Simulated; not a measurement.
**Question.** Each is relaxed and computed with PBE (plane waves, PAW). Which is the only metal?
A. CdSiN2, R-3m (Cd on 3a, Si on 3b, N on 6c)
B. SiGe, R-3m (Si on 6c, Ge on 6c)
C. V3Si, Fm-3m (Si on 4a, V on 4b, V on 8c)
D. SiN2, Pa-3 (Si on 4a, N on 8c)

**Answer.** C, V3Si, Fm-3m (Si on 4a, V on 4b, V on 8c). V3Si: metal; CdSiN2: gap 0.97 eV (indirect); SiN2: gap 5.04 eV (indirect); SiGe: gap 0.38 eV (indirect). Spin orders computed, not proven ground states: V3Si, Fm-3m (Si on 4a, V on 4b, V on 8c) ferrimagnetic. Constructed cells (a structure type filled with these elements, in neither database checked): V3Si, Fm-3m (Si on 4a, V on 4b, V on 8c). Typed or built starts, not in the databases checked: CdSiN2, R-3m (Cd on 3a, Si on 3b, N on 6c); SiN2, Pa-3 (Si on 4a, N on 8c); SiGe, R-3m (Si on 6c, Ge on 6c). All cells were relaxed under the symmetry of their starts (and spin orders); stability against distortions was not tested throughout. Scalar-relativistic: spin–orbit coupling is off unless named, which matters more the heavier the elements.

Potentials: the earlier of the program's two PAW sets.
